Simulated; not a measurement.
**SbPI: settings compared**

Run with:

```bash
dft run input.yaml --threads 1 --pin off --max-ram 2560MiB --backend cpu --events-out ev --progress --plain --runs-dir out
```

input.yaml:

```yaml
crystal:
  lattice:
    - [7.10939, 0.0, 0.0]
    - [0.384226, 5.602143, 3.692224]
    - [-1.106473, -0.953917, 3.692224]
  atoms:
    - { symbol: Sb, position: [0.75337, 0.51507, 0.61913] }
    - { symbol: Sb, position: [0.24663, 0.48493, 0.38087] }
    - { symbol: P, position: [0.09445, 0.25352, 0.92048] }
    - { symbol: P, position: [0.90555, 0.74648, 0.07952] }
    - { symbol: I, position: [0.63647, 0.20036, 0.21804] }
    - { symbol: I, position: [0.36353, 0.79964, 0.78196] }
kpoints:
  mp_grid: { grid: [3, 3, 5], shift: [0.0, 0.0, 0.5] }
magnetization:
  spin_polarized: false
scf:
  occupations: { method: fermi_dirac, width: 0.0553 }
hamiltonian:
  pseudopotentials: { kind: paw }
  xc: pbe
basis:
  ecutwfc: 420
output:
  forces: true
  stress: true
  eigenvalues: true
```

Origin of the cell: a known structure type with other elements, at an estimated volume, so it need not be a known compound.

Output of this run (shortened):

```
Pseudopotentials: kind: paw
Pseudopotential: Sb, paw, valence charge 15, recommended cutoff 420 eV (normal), Sb.paw
Pseudopotential: P, paw, valence charge 5, recommended cutoff 420 eV (normal), P.paw
Pseudopotential: I, paw, valence charge 17, recommended cutoff 420 eV (normal), I.paw
Functional definition: PBE
  exchange = pbe_x(kappa = kappa, mu = beta*pi^2/3)
  correlation = pbe_c(beta = beta)
Crystal: 6 atoms, lattice volume = 172.093 Å³
Basis set: ecut = 420 eV, 3353 PW (Γ), exchange–correlation on 96×90×54 points (8 copies of the dense FFT grid, shifted against one another)
Bands: 45, of which v1, the nominal top of the filled ones, is band 37 counted from 1 (36 counted from 0)
Symmetry: 2 space group operations
Space group: P-1 (ITA 2), of the structure as read, at distance tolerance 5.6e-5 Å
[… 7 lines left out …]
Initial density: superposition of atomic densities (neutral atoms: chi_scale 0, normalization atom), corrected by the library's trained network
Functional: x = pbe(κ = 0.804, μ = 0.219515), c = pbe(β = 0.066725)
SCF iter   1: F=—  HF=-29504.650840 eV  Δρ=3.60e-3  dr2=3.53e-2  defer=15
SCF iter   2: F=—  HF=-29504.641497 eV  Δρ=2.24e-3  dr2=1.12e-2  defer=29
SCF iter   3: F=—  HF=-29504.638250 eV  Δρ=6.29e-4  dr2=1.06e-3  defer=29
SCF iter   4: F=—  HF=-29504.638218 eV  Δρ=1.68e-4  dr2=1.03e-4  defer=29
SCF iter   5: F=—  HF=-29504.638217 eV  Δρ=6.53e-5  dr2=1.95e-5  defer=29
SCF iter   6: F=—  HF=-29504.638221 eV  Δρ=2.62e-5  dr2=3.08e-6  defer=29
SCF iter   7: F=—  HF=-29504.638223 eV  Δρ=9.70e-6  dr2=5.18e-7  defer=29
SCF iter   8: F=-29504.638223 eV  HF=-29504.638223 eV  Δρ=3.70e-6  dr2=5.85e-8
SCF 1 converged in 8 iterations: F = -29504.638223 eV  dr2 = 5.85e-8
SCF converged after 8 iterations
Free energy (F): -29504.638223 eV
Harris-Foulkes:  -29504.638223 eV  (|F-HF|=1.62e-8)
Internal energy: -29504.583491 eV  (E = F + TS)
E sigma→0 (E₀):  -29504.610857 eV
Entropy (-TS):   -0.054731 eV (-9.122 meV/atom)
Fermi energy:    7.703342 eV
--- Per-component energies (eV) ---
  E_band       = -1075.778715
  E_kinetic    = 925.575311
  E_local      = -7751.827693  (includes V_loc(G=0)·N_el)
  E_nonlocal   = 609.111997
  E_hartree    = 3770.300073
  E_xc         = -652.786684
  E_vxc        = -566.985202  (∫ρ·V_xc dr)
  E_paw        = -19919.233780  (= ΣΔE_a)
  E_vpaw       = -1832.254441  (= ΣTr[D̂ρ^β])
  E_aug_tail   = -0.000010  (compensation charges beyond the density's cutoff)
  E_ewald      = -6485.722704
  E_smearing   = -0.054731  (= −TS)
  Σ components = -29504.638223   (vs F -29504.638223, Δ=0.00e0)
--- Forces (eV/Å), atoms counted from 1 ---
  atom   1  Sb     1.754926     0.720610     0.705258
  atom   2  Sb    -1.754926    -0.720610    -0.705258
  atom   3  P      0.167939     0.869547     0.276029
  atom   4  P     -0.167939    -0.869547    -0.276029
  atom   5  I     -0.104356    -0.893805    -0.248725
  atom   6  I      0.104356     0.893805     0.248725
  max |Σ_I F_I| component: 0.00e0 eV/Å
--- Stress (GPa, compression-positive) ---
        1.554184      -0.041404       0.301057
       -0.041403       0.800344       0.103561
        0.301058       0.103561       0.364207
  P = ⅓ Tr σ = 0.9062 GPa (9.062 kbar)
```

The same input was run again with these changes:

1. `accuracy` default → high; `basis.xc_grid` default → 1; `hamiltonian.dispersion` default → d3bjatm
2. `hamiltonian.xc` pbe → revpbe; `accuracy` default → medium
3. `scf.occupations.method` fermi_dirac → gaussian; `scf.occupations.width` 0.0553 → 0.001
4. `hamiltonian.hubbard` default → { sites: [{ species: P, l: p, u_eff: 20.0 }] }; `scf.max_iter` default → 60

```
 run        end  SCF iterations  P (GPa)  max force component (eV/Å)  moment (μB)  ΔE(σ→0) (meV/atom)
base  converged               8     0.91                       1.755            –                   0
   1  converged              12    -1.09                       1.762            –                   –
   2  converged               8     1.98                       1.773            –                   –
   3  converged               7     0.88                       1.759            –                0.32
   4  converged              42    10.34                       3.033            –                   –
```

Energies are compared only where functional, datasets, charge and starting cell are the same.

Not properties of the system: run 4 (an enormous U).

Caveats of the base run: no spin-orbit coupling, though heavy elements are present; the k mesh is coarse if the cell is a metal.

Run 2: forces of this functional can be a tenth off on datasets made under PBE.

The base run took 11 s on 1 thread of Arm Neoverse V2, with other jobs on the host, peak memory 0.44 GiB, from the program's own first density.
